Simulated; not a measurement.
Input:

Input:
```yaml
crystal:
  lattice:
    - [0.0, 3.2102257225, 3.2102257225]
    - [3.2102257225, 0.0, 3.2102257225]
    - [3.2102257225, 3.2102257225, 0.0]
  atoms:
    - { symbol: Mg, position: [0.75, 0.75, 0.75] }
    - { symbol: Mg, position: [0.25, 0.25, 0.25] }
    - { symbol: Ge, position: [0.0, 0.0, 0.0] }
kpoints:
  mp_grid: { grid: [8, 8, 8] }
basis: { xc_grid: 2 }
hamiltonian:
  xc: pbe
  pseudopotentials: { kind: paw }
scf:
  occupations: { method: gaussian, width: 0.01 }
relax:
  f_tol: 0.01
  max_steps: 60
  cell: { stress_tol: 0.008 }
output: { eigenvalues: true }
```

Output (shortened):

```
Pseudopotential: Mg, paw, valence charge 10
Pseudopotential: Ge, paw, valence charge 14
Functional definition: PBE
Crystal: 3 atoms, lattice volume = 66.166 Å³
Basis set: ecut = 420 eV, 1291 PW (Γ), exchange–correlation on 64×64×64 points (8 copies of the dense FFT grid, shifted against one another)
Bands: 21, of which v1, the nominal top of the filled ones, is band 17 counted from 1 (16 counted from 0)
Symmetry: 48 space group operations
Space group: Fm-3m (ITA 225), of the structure as read, at distance tolerance 4.0e-5 Å
k-points: 29 of 512
SCF iter   1: F=—  HF=-8143.421256 eV  |F-HF|=—  |Δ(HF+E_count)|=         —  Δρ=4.43e-3  dr2=3.46e-2  ethr=1.77e-3  ⟨swp⟩=6.1  Hψ=2723  notcnv=0
preconditioner: auto → none
SCF iter   2: F=—  HF=-8143.411609 eV  |F-HF|=—  |Δ(HF+E_count)|=   9.65e-3  Δρ=1.34e-3  dr2=1.27e-3  ethr=1.02e-4  ⟨swp⟩=2.4  Hψ=1080  notcnv=0
SCF iter   3: F=—  HF=-8143.411615 eV  |F-HF|=—  |Δ(HF+E_count)|=   6.20e-6  Δρ=7.39e-4  dr2=3.15e-4  ethr=3.74e-6  ⟨swp⟩=2.0  Hψ=986  notcnv=0
SCF iter   4: F=—  HF=-8143.411695 eV  |F-HF|=—  |Δ(HF+E_count)|=   8.05e-5  Δρ=1.73e-4  dr2=2.27e-5  ethr=9.27e-7  ⟨swp⟩=2.0  Hψ=980  notcnv=0
SCF iter   5: F=—  HF=-8143.411699 eV  |F-HF|=—  |Δ(HF+E_count)|=   3.49e-6  Δρ=1.91e-5  dr2=1.63e-7  ethr=6.66e-8  ⟨swp⟩=2.0  Hψ=870  notcnv=0
SCF iter   6: F=-8143.411699 eV  HF=-8143.411699 eV  |F-HF|=1.37e-8  |Δ(HF+E_count)|=   2.53e-7  Δρ=3.86e-6  dr2=7.03e-9  ethr=2.94e-10  ⟨swp⟩=5.0  Hψ=2431  notcnv=0
SCF 1 converged in 6 iterations: F = -8143.411699 eV  dr2 = 7.03e-9
relax step   1: F+E_penalty+E_count = -8143.41169908 eV  Δ(F+E_penalty+E_count) = +0.000e0 eV  max|allowed force component| = 5.243e-17 eV/Å  Δτ_max = 0.0000 Å  P = +0.010 GPa  Ω = 66.166 Å³  (6 SCF iters, dr2 threshold 1.00e-7 eV, accepted)
Crystal: 3 atoms, lattice volume = 66.181 Å³
iter 1 solved again at ethr=1.28e-10 eV; its pass at ethr=3.10e-3 eV (dr2=4.35e-8 eV) is discarded
SCF iter   1: F=—  HF=-8143.411703 eV  |F-HF|=—  |Δ(HF+E_count)|=         —  Δρ=6.20e-6  dr2=4.06e-8  ethr=1.28e-10  ⟨swp⟩=2.6  Hψ=3235  notcnv=0
preconditioner: auto → none
SCF iter   2: F=—  HF=-8143.411698 eV  |F-HF|=—  |Δ(HF+E_count)|=   4.96e-6  Δρ=3.29e-6  dr2=1.09e-8  ethr=1.19e-10  ⟨swp⟩=2.0  Hψ=1044  notcnv=0
SCF iter   3: F=—  HF=-8143.411699 eV  |F-HF|=—  |Δ(HF+E_count)|=   9.86e-9  Δρ=1.24e-6  dr2=1.51e-9  ethr=3.19e-11  ⟨swp⟩=2.0  Hψ=870  notcnv=0
SCF iter   4: F=-8143.411699 eV  HF=-8143.411699 eV  |F-HF|=8.28e-11  |Δ(HF+E_count)|=  3.03e-10  Δρ=3.21e-7  dr2=4.82e-11  ethr=1.00e-12  ⟨swp⟩=3.0  Hψ=2334  notcnv=0
SCF 2 converged in 4 iterations: F = -8143.411699 eV  dr2 = 4.82e-11
relax step   2: F+E_penalty+E_count = -8143.41169850 eV  Δ(F+E_penalty+E_count) = +5.745e-7 eV  max|allowed force component| = 9.059e-17 eV/Å  Δτ_max = 0.0000 Å  P = -0.002 GPa  Ω = 66.181 Å³  energy of the carried Pulay correction = -9.613e-7 eV  (4 SCF …
Crystal: 3 atoms, lattice volume = 66.181 Å³
iter 1 solved again at ethr=3.86e-8 eV; its pass at ethr=3.10e-3 eV (dr2=1.31e-5 eV) is discarded
SCF iter   1: F=—  HF=-8143.411703 eV  |F-HF|=—  |Δ(HF+E_count)|=         —  Δρ=9.13e-7  dr2=4.85e-10  ethr=3.86e-8  ⟨swp⟩=3.3  Hψ=4312  notcnv=0
preconditioner: auto → none
SCF iter   2: F=—  HF=-8143.411699 eV  |F-HF|=—  |Δ(HF+E_count)|=   4.42e-6  Δρ=5.80e-7  dr2=4.28e-10  ethr=1.43e-12  ⟨swp⟩=3.7  Hψ=1663  notcnv=0
SCF iter   3: F=—  HF=-8143.411699 eV  |F-HF|=—  |Δ(HF+E_count)|=  1.06e-10  Δρ=3.04e-7  dr2=9.67e-11  ethr=1.26e-12  ⟨swp⟩=2.0  Hψ=700  notcnv=0
SCF iter   4: F=—  HF=-8143.411699 eV  |F-HF|=—  |Δ(HF+E_count)|=  2.73e-12  Δρ=9.01e-8  dr2=2.54e-12  ethr=2.84e-13 (applied; sched 1.00e-12)  ⟨swp⟩=3.0  Hψ=1096  notcnv=0
SCF iter   5: F=—  HF=-8143.411699 eV  |F-HF|=—  |Δ(HF+E_count)|=  6.37e-12  Δρ=1.00e-7  dr2=9.86e-12  ethr=1.00e-12  ⟨swp⟩=5.2  Hψ=2408  notcnv=0
SCF iter   6: F=—  HF=-8143.411699 eV  |F-HF|=—  |Δ(HF+E_count)|=  4.55e-12  Δρ=4.02e-8  dr2=1.21e-12  ethr=2.90e-14 (applied; sched 1.00e-12)  ⟨swp⟩=2.0  Hψ=714  notcnv=0
SCF iter   7: F=-8143.411699 eV  HF=-8143.411699 eV  |F-HF|=5.46e-12  |Δ(HF+E_count)|=  1.82e-12  Δρ=2.19e-8  dr2=3.53e-13  ethr=1.00e-12  ⟨swp⟩=4.0  Hψ=1889  notcnv=0
SCF 3 converged in 7 iterations: F = -8143.411699 eV  dr2 = 3.53e-13
relax step   3: F+E_penalty+E_count = -8143.41169850 eV  Δ(F+E_penalty+E_count) = -9.095e-12 eV  max|allowed force component| = 7.401e-17 eV/Å  Δτ_max = 0.0000 Å  P = -0.002 GPa  Ω = 66.181 Å³  stress off target by 1.57e-3 GPa  SCF on the basis re-selected at …
basis re-selected at this cell: Δ(F+E_penalty+E_count) = -9.095e-12 eV, ΔP = +0.000 GPa vs the last step
the relaxation is at rest under the 48 symmetry operations that the run kept from its start: a minimum is not shown …
SCF converged after 7 iterations
Stability not checked: this state was not tested for a lower state beside it, because too few of the mixer's solves of this state at the end of the SCF gave a …
Free energy (F): -8143.411699 eV
Harris-Foulkes:  -8143.411699 eV  (|F-HF|=5.46e-12)
Internal energy: -8143.411699 eV  (E = F + TS)
E sigma→0 (E₀):  -8143.411699 eV
Fermi energy:    6.821019 eV
--- Per-component energies (eV) ---
  E_band       = -858.017638
  E_kinetic    = 262.859221
  E_local      = -5765.554810  (includes V_loc(G=0)·N_el)
  E_nonlocal   = 609.210263
  E_hartree    = 2272.406309
  E_xc         = -133.579294
  E_vxc        = -139.524779  (∫ρ·V_xc dr)
  E_paw        = -2604.964642  (= ΣΔE_a)
  E_vpaw       = -369.820415  (= ΣTr[D̂ρ^β])
  E_aug_tail   = 0.000272  (compensation charges beyond the density's cutoff)
  E_ewald      = -2783.789018
  E_smearing   =  0.000000  (= −TS)
  E_closure    = 0.000000  (closes the sum)
  Σ components = -8143.411699   (vs F -8143.411699, Δ=0.00e0)
  [band-id]    e_kinetic+e_local+e_nonlocal+2·e_hartree+e_vxc+e_vpaw+e_augmentation_tail = -858.017630   (vs E_band -858.017638, Δ=8.15e-6)
--- Forces (eV/Å), atoms counted from 1 ---
  atom   1  Mg     0.00000000     0.00000000     0.00000000
  atom   2  Mg     0.00000000     0.00000000     0.00000000
  atom   3  Ge     0.00000000     0.00000000     0.00000000
  max |Σ_I F_I| component: 3.47e-17 eV/Å
--- Stress (GPa, compression-positive) ---
       -0.001568       0.000000       0.000000
        0.000000      -0.001568       0.000000
        0.000000       0.000000      -0.001568
  P = ⅓ Tr σ = -0.0016 GPa (-0.016 kbar)
--- Band table (eV; the first three rows and the last of 29) ---
  k-point 0: bands = ["-69.3835", "-69.3809", "-36.1424", "-36.1424", "-36.1424", "-36.1296", "-36.1296", "-36.1296", "-16.9265", "-16.9265", "-16.9265", "-16.9100", "-16.9100", "-2.9303", "6.7393", "6.7393", "6.7393", "7.6876", "9.5281", "9.5281", "9.5281"]
  k-point 1: bands = ["-69.3834", "-69.3810", "-36.1420", "-36.1420", "-36.1420", "-36.1302", "-36.1301", "-36.1301", "-16.9265", "-16.9264", "-16.9264", "-16.9100", "-16.9100", "-2.8029", "5.3948", "6.5840", "6.5840", "8.3134", "9.8011", "9.8011", "9.9703"]
  k-point 2: bands = ["-69.3831", "-69.3813", "-36.1407", "-36.1406", "-36.1406", "-36.1317", "-36.1316", "-36.1316", "-16.9266", "-16.9261", "-16.9261", "-16.9099", "-16.9099", "-2.4472", "3.7643", "6.3000", "6.3000", "8.0759", "9.9640", "9.9640", "11.4348"]
  k-point 28: bands = ["-69.3822", "-69.3822", "-36.1449", "-36.1447", "-36.1362", "-36.1362", "-36.1278", "-36.1277", "-16.9262", "-16.9262", "-16.9246", "-16.9102", "-16.9094", "-1.2464", "3.1038", "3.1038", "4.0831", "9.5047", "10.4166", "10.4584", "10.4584"]
--- Relaxed structure (2 steps of the walk, 2 accepted, 1 SCFs on fresh bases) ---
  F+E_penalty+E_count = -8143.41169850 eV   max|allowed force component| = 7.401e-17 eV/Å   (the final SCF, on the basis selected at the relaxed cell)
  cell:  # Å, volume = 66.1814 Å³
    - [0.0, 3.210469569379683, 3.210469569379683]
    - [3.210469569379683, 0.0, 3.210469569379683]
    - [3.210469569379683, 3.210469569379683, 0.0]
  atoms:
    - { symbol: Mg, position: [0.75, 0.75, 0.75] }
    - { symbol: Mg, position: [0.25, 0.25, 0.25] }
    - { symbol: Ge, position: [0.0, 0.0, 0.0] }
```

Cost: roughly 11 core-seconds on shared cores.

The PBE relaxation kept the symmetry of its start. Scalar-relativistic: spin–orbit coupling is off unless named, which matters more the heavier the elements.

Potentials: the later of the program's two PAW sets.

The program is a plane-wave DFT code.
